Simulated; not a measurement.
Axial (c/a) deformation path in Ni$_{3}$S$_{2}$

These are results of DFT PBE, scalar-relativistic, plane waves, PAW, not measurements. Settings: plane waves to 420 eV, k-mesh 18×18×18 (Γ-centred), Gaussian smearing 0.15 eV. No spin polarisation. A magnetic state may lie lower. Energies are free energies at this smearing, counted from the undisturbed cell; pressure is positive in compression.

The undisturbed cell (relaxed at this level; with this scan's settings it stands at 0.1 GPa; it needn't be the usual structure):

```yaml
crystal:
  lattice:
    - [1.69050, 0.97601, 7.02436]
    - [-1.69050, 0.97601, 7.02436]
    - [0.00000, -1.95202, 7.02436]
  atoms:
    - { symbol: Ni, position: [0.10390, 0.10390, 0.10390] }
    - { symbol: Ni, position: [0.99092, 0.99092, 0.99092] }
    - { symbol: Ni, position: [0.50971, 0.50971, 0.50971] }
    - { symbol: S, position: [0.38201, 0.38201, 0.38201] }
    - { symbol: S, position: [0.88845, 0.88845, 0.88845] }
```

At fixed volume and fractional coordinates, lengths along (0.000, 0.000, 1.000) are scaled against those across it; ρ is that ratio over its starting value. The cell is metallic on the mesh throughout.

| ρ | ΔE (meV/atom) | pressure (GPa) |
| --- | --- | --- |
| 0.850 | 110.0 | 5.8 |
| 0.920 | 25.3 | 2.2 |
| 1.000 | 0.0 | 0.1 |
| 1.100 | 25.2 | -1.0 |
| 1.200 | ? | ? |

(1) Give the withheld values.

Answers

(1) ΔE (meV/atom) at ρ = 1.200: 85.1; pressure (GPa) at ρ = 1.200: -0.9.

Time and hardware: 5 of the runs behind this (PBE single point; inputs of 5 atoms) needed 2.6 to 3.1 min of wall time each (median 2.8 min), on one thread (processor not recorded). The program was a development build.
